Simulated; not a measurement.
According to PBEsol in a plane-wave PAW code, NiO in the nearly rock salt structure (R-3m) relaxes to a = 2.924 Å, c = 7.089 Å. Ni has 6 nearest neighbours from 2.06 Å (octahedral); O has 6 nearest neighbours from 2.06 Å (octahedral). Its formation energy from the elements is -0.60 eV/atom, with no fitted shifts.

The Kohn–Sham gap is 0.73 eV (indirect). Electrons at the band edge weigh 0.90 mₑ (isotropic). The hole mass is 0.48, 0.94, 7.5 mₑ (principal values). The magnetic state found is antiferromagnetic.

The bulk modulus is 222 GPa. The elastic constants imply a Debye temperature near 531 K. Perturbation theory gives ε∞ = 22.0 (xx = yy), 22.7 (zz). Letting the ions move raises it to ε0 = 29.8 (xx = yy), 37.2 (zz). Born charges are Ni +2.32, O -2.32 e. Without the LO–TO term the highest mode at Γ of the four-atom antiferromagnetic cell lies at 431 cm^-1; this Γ also holds zone-boundary modes of the two-atom chemical cell, so the figure is not simply the transverse optical frequency of rock salt NiO.

The cell lies within 0.08 Å of space group Fm-3m (rock salt), so the lower symmetry may be a remainder of the relaxation or due to the spin order. The cell was relaxed with PBEsol under the symmetry of its start, as lowered by the spin order. Magnetic state: antiferromagnetic, chosen from 3 collinear starts compared on coarse meshes (ties went to the first, and starts can fall back to one state), not a proven ground state. Textbook magnetic order: antiferromagnetic. No Hubbard U is applied. Point labels and valley counts follow the cell and symmetry of the run, lower than the named group. The references are the lowest solids computed at this level, not always the standard phases (solids in place of the gases).

Potentials: the earlier of the program's two PAW sets. The files were generated under PBE; for other functionals the program regenerates the frozen cores, and for LDA and PBEsol the local potential too.
